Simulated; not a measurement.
CaC$_{2}$ (space group I4/mmm)

```
CaC2
1.0
   -1.93307     1.93307     3.19644
    1.93307    -1.93307     3.19644
    1.93307     1.93307    -3.19644
Ca C
1 2
Direct
  0.00000   0.00000   0.00000
  0.59791   0.59791   0.00000
  0.40209   0.40209   0.00000
```

The slice is a (001) plane (indices of the conventional cell) through the point (0.402, 0.402, 0.000) (fractional), spanned by u = [101] and v = [011] in vectors of this cell: u (3.87 Å) and v (3.87 Å, at 90° to u). It covers one period; positions are fractions (u, v).

Method: r2SCAN (plane waves to 500 eV, PAW, scalar-relativistic). k mesh 12×12×12. Near the nuclei the fields are pseudised (PAW); where an atom keeps semicore shells as valence, they peak there. CaC2 was relaxed with its symmetry unable to fall. This structure of CaC2 comes from the Materials Project and wasn't matched to a measured cell, so whether it has been observed is unchecked.

Q: Predict the map of the valence electron density on the slice.

A: 
| v \ u | 0.00 | 0.14 | 0.29 | 0.43 | 0.57 | 0.71 | 0.86 |
|---|---|---|---|---|---|---|---|
| 0.93 | 0.2 | 0.0 | -0.7 | -1.3 | -1.3 | -0.7 | 0.0 |
| 0.86 | 0.0 | -0.2 | -0.8 | -1.3 | -1.3 | -0.8 | -0.2 |
| 0.79 | -0.3 | -0.5 | -1.0 | -1.1 | -1.1 | -1.0 | -0.5 |
| 0.71 | -0.7 | -0.8 | -1.0 | -0.7 | -0.7 | -1.0 | -0.8 |
| 0.64 | -1.0 | -1.1 | -0.9 | -0.2 | -0.2 | -0.9 | -1.1 |
| 0.57 | -1.3 | -1.3 | -0.7 | 0.2 | 0.2 | -0.7 | -1.3 |
| 0.50 | -1.5 | -1.4 | -0.6 | 0.3 | 0.3 | -0.6 | -1.4 |
| 0.43 | -1.3 | -1.3 | -0.7 | 0.2 | 0.2 | -0.7 | -1.3 |
| 0.36 | -1.0 | -1.1 | -0.9 | -0.2 | -0.2 | -0.9 | -1.1 |
| 0.29 | -0.7 | -0.8 | -1.0 | -0.7 | -0.7 | -1.0 | -0.8 |
| 0.21 | -0.3 | -0.5 | -1.0 | -1.1 | -1.1 | -1.0 | -0.5 |
| 0.14 | 0.0 | -0.2 | -0.8 | -1.3 | -1.3 | -0.8 | -0.2 |
| 0.07 | 0.2 | 0.0 | -0.7 | -1.3 | -1.3 | -0.7 | 0.0 |
| 0.00 | 0.2 | 0.0 | -0.7 | -1.3 | -1.3 | -0.7 | 0.0 |

Values: log₁₀ of the valence density in e/Å³. The scale is logarithmic, as a density can span decades between atoms and voids.
